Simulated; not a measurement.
ScB2 (MoSi2 or CaC2 type, I4/mmm) at seven volumes, the unnamed program at the PBEsol level (PAW), shape and atoms relaxed at each. One row is withheld.

```tsv
V (Å³/atom)	P (GPa)
9.176	16.84
9.479	10.42
9.781	?
10.084	0.00
10.386	-4.22
10.689	-7.80
10.991	-10.91
```

Q: Fit the shown pressures and predict the withheld one.

A: Third-order Birch–Murnaghan: P = (3/2)B₀(x^(7/2) − x^(5/2))[1 + (3/4)(B′ − 4)(x − 1)] with x = (V₀/V)^(2/3). Least squares on the six rows gives V₀ = 10.083 Å³/atom, B₀ = 149.4 GPa, B′ = 3.81. At V = 9.781, x = 1.0205 and P = 4.81 GPa. The run itself gave 4.81 GPa.

The cell is a constructed one: a structure type filled with these elements; neither database checked (COD, Materials Project) lists it. COD files the formula under space group No. 191. Whether it is the stable phase at ambient conditions was not checked. Symmetry was held in the PBEsol relaxation. At this level the phase is dynamically unstable (imaginary phonons). The run is not spin-polarised.

Potentials: the earlier of the program's two PAW sets. The files were generated under PBE; for other functionals the program regenerates the frozen cores, and for LDA and PBEsol the local potential too.
